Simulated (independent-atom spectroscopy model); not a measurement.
Data sheet for Ni₃Sn₄ from an independent-atom model

Density 8.646 g/cm³ (from a cell in the Crystallography Open Database); formula mass 651 g/mol; mass fractions Ni 27.1 %, Sn 72.9 %.

**Electron-excited X-ray lines.** Calculated thin-foil intensities (RBEB ionisation, xraylib yields and rates) for an ideal detector. Only a fixed set of main lines is modelled (Kα, Kβ; from Sc Lℓ, Lη, Lα, Lβ1-4,6,15, Lγ1-3; from Gd Mα and Mβ, which are rough), and Siegbahn partners within 80 eV are merged at their weighted mean. Lines under 0.5 % are left out.

Conditions: 60 keV beam, spectrum up to 20 keV.

```tsv
energy (keV)	assignment	relative intensity
0.743	Ni Lℓ	6.0
0.760	Ni Lη	1.5
0.851	Ni Lα1,2	80.7
0.868	Ni Lβ1	22.2
0.940	Ni Lβ3,4	4.3
3.045	Sn Lℓ	3.7
3.272	Sn Lη	1.2
3.443	Sn Lα1,2	100.0
3.663	Sn Lβ1	42.0
3.734	Sn Lβ3,4	17.4
3.792	Sn Lβ6	0.76
3.905	Sn Lβ2,15	11.8
4.132	Sn Lγ1	5.1
4.376	Sn Lγ2,3	3.4
7.472	Ni Kα1,2	64.8
8.265	Ni Kβ1,3	8.8
```

**X-ray fluorescence.** Calculated with the Sherman equation for a thick sample under monochromatic light: primary fluorescence only, ideal detector. Only a fixed set of main lines is modelled (Kα, Kβ; from Sc Lℓ, Lη, Lα, Lβ1-4,6,15, Lγ1-3; from Gd Mα and Mβ, which are rough), and Siegbahn partners within 80 eV are merged at their weighted mean. Lines under 1 keV or 0.3 % are left out.

Conditions: 17.479 keV photons, incidence 45°, take-off 45° from the surface.

| energy (keV) | assignment | relative intensity | depth (μm) |
| --- | --- | --- | --- |
| 3.443 | Sn Lα1,2 | 7.5 | 1.7 |
| 3.663 | Sn Lβ1 | 4.1 | 2.0 |
| 3.734 | Sn Lβ3,4 | 3.6 | 2.0 |
| 3.905 | Sn Lβ2,15 | 1.2 | 2.3 |
| 4.376 | Sn Lγ2,3 | 0.33 | 0.97 |
| 7.472 | Ni Kα1,2 | 100.0 | 3.0 |
| 8.265 | Ni Kβ1,3 | 17.0 | 3.8 |

The depth is the 1/e sampling depth of each line in this geometry.

**Core-loss edges.** Calculated core-loss signals from Born partial cross sections, each subshell integrated from its own tabulated edge; fine structure, white lines and giant resonances are missing. Listed are K, p, d and f edges from 35 to 3200 eV; where a pair is split by more than 0.35 of the window only the lower edge is given, and overlap of windows is ignored.

Conditions: 100 keV beam, collection semi-angle 10 mrad, window 100 eV.

```csv
edge (eV),assignment,relative intensity,cross section (b)
66,"Ni M2,3",99.5,28900
84,"Sn N2,3",100.0,21700
485,"Sn M4,5",48.3,10500
715,Sn M3,2.9,620
853,"Ni L2,3",4.6,1330
```

**Photoelectron survey.** Simulated survey. Each area is atoms × Dirac-Hartree-Slater cross section × dipole angular factor (unpolarised light) × TPP-2M mean free path, with flat transmission and tabulated elemental binding energies, so there are no chemical shifts. The TPP-2M gap parameter is set to 0, which shortens the paths if the solid is an insulator. At this photon energy non-dipole terms are ignored and TPP-2M is extrapolated. Listed are full shells bound by more than 14 eV, with kinetic energy above 150 eV and area above 1 % of the strongest (a doublet is listed only if both partners pass the cuts on binding and kinetic energy, and then whole if its stronger partner passes 1 %); Auger lines and the 2s levels of N, O and F are left out, and shallow levels are bands in real solids.

Conditions: photon energy 2984.3 eV, 54.7° between source and analyser.

```csv
binding energy (eV),assignment,relative intensity
23.9,Sn 4d5/2,10.9
24.9,Sn 4d3/2,7.7
66.2,Ni 3p3/2,8.6
68.0,Ni 3p1/2,4.6
83.6,Sn 4p,32.8
110.8,Ni 3s,8.3
137.1,Sn 4s,11.3
484.9,Sn 3d5/2,77.9
493.2,Sn 3d3/2,54.6
714.6,Sn 3p3/2,100.0
756.5,Sn 3p1/2,52.0
852.7,Ni 2p3/2,58.6
870.0,Ni 2p1/2,30.7
884.7,Sn 3s,41.4
1008.6,Ni 2s,40.9
```
